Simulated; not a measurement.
## GaB₃As₄ and its competing phases

These are results of an electronic-structure code, DFT PBE, scalar-relativistic, plane waves, PAW, not measurements. Settings: cutoff 420 eV, Γ-centred meshes spaced at most about 0.3 Å⁻¹ (2π included), Gaussian smearing. No spin polarisation.

Energies over the elements count from the elements' standard structures at the same level, with no fitted energy shifts.

Temperature and zero-point effects are left out. The reference form of As is held partly by dispersion forces, which this level lacks.

The competitors are the elements and 4 reference phases of this chemical system (from databases or known types: B6As, BAs, Ga3As, GaAs), relaxed at the same level; other known phases may be missing.

The candidate was reached from: Ga and B ordered on zinc blende sites.

```cif
data_structure
_symmetry_space_group_name_H-M 'I-42m'
_symmetry_Int_Tables_number 121
_cell_length_a 5.0525
_cell_length_b 5.0525
_cell_length_c 10.0369
_cell_angle_alpha 90.000
_cell_angle_beta 90.000
_cell_angle_gamma 90.000
_cell_volume 256.22
loop_
_atom_site_label
_atom_site_type_symbol
_atom_site_symmetry_multiplicity
_atom_site_Wyckoff_symbol
_atom_site_fract_x
_atom_site_fract_y
_atom_site_fract_z
_atom_site_occupancy
Ga1 Ga 2 b 0.50000 0.50000 0.00000 1
B1 B 2 a 0.00000 0.00000 0.00000 1
B2 B 4 d 0.50000 0.00000 0.25000 1
As1 As 8 i 0.27465 0.27465 0.36651 1
```

The lowest competing mixture at this composition:

| phase | space group | source | share of atoms | ΔE_f (eV/atom) |
| --- | --- | --- | --- | --- |
| As | - | element | 0.3125 | -0.0005 |
| B6As | R-3m (No. 166) | Materials Project | 0.4375 | -0.174 |
| GaAs | F-43m (No. 216) | COD | 0.2500 | -0.352 |

The lowest database cell of As (-0.0005) lies slightly below the reference, hence the non-zero entry.

Q: What are the hull's energy here, the candidate's formation energy and its margin?

A: The hull lies at -0.164 eV/atom, the weighted sum of the last column. The candidate has 0.023 eV/atom, which is 187 meV/atom above it. The candidate matches no cell in the subsets of the Crystallography Open Database and the Materials Project at hand. It is metastable at best. Whether it is a true minimum wasn't tested by phonons.
